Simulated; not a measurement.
**Stress against strain in ZrB2**

```yaml
crystal:
  lattice:
    - [3.16500, 0.00000, 0.00000]
    - [-1.58250, 2.74097, 0.00000]
    - [0.00000, 0.00000, 3.52000]
  atoms:
    - { symbol: Zr, position: [0.00000, 0.00000, 0.00000] }
    - { symbol: B, position: [0.33333, 0.66667, 0.50000] }
    - { symbol: B, position: [0.66667, 0.33333, 0.50000] }
```

Atom numbers follow the list: Zr1, B2, B3.

The geometry is COD entry 1510856, unchecked; take it as a test cell.

Method: DFT, LDA, all-electron LAPW, scalar-relativistic.

Settings: a Γ-centred 13×13×10 k mesh, Fermi–Dirac smearing of 0.03 eV, basis error target 1 meV/atom, no spin polarisation.

The strain is applied along the Cartesian axes of the cell as listed (γ is the engineering shear, twice εxy = εyz = εzx). Fractional coordinates are held (clamped ions).

σ is the change of stress from the unstrained cell, whose pressure is -7.26 GPa (positive in compression); in σ tension is positive, so slopes are stress–strain coefficients at that pressure. In a metal the k mesh adds noise.

Only quantities that a quadratic follows smoothly over the whole series are listed; rougher ones are left out.

| γ | σxy (GPa) | σyz (GPa) |
| --- | --- | --- |
| -0.0200 | -5.23 | -5.17 |
| -0.0100 | -2.58 | -2.55 |
| 0.0000 | 0.00 | 0.00 |
| 0.0200 | 4.99 | 4.93 |

Task: Fit the series and read off the stiffness at zero strain.

Result: Least-squares fits y = p0 + p1 x + p2 x² to the rows give σxy (GPa): p1 = 255, p2 = -300; σyz (GPa): p1 = 252, p2 = -300.

Task: One run, at γ = 0.0100, is withheld. Predict its row.

Result: The fits give 2.53, 2.50; the run gave 2.52, 2.49.

Time and hardware: 5 timed runs behind this (inputs of 3 atoms) took 33 s to 2.3 min of wall time each (median 2.2 min), on one thread of Arm Neoverse V1 or Arm Neoverse V2. Launch command: `dft run input.yaml --threads 1 --pin off --max-ram 4096MiB --backend cpu --events-out ev --progress --plain --runs-dir out`. The hosts were shared, and the program was a development build.
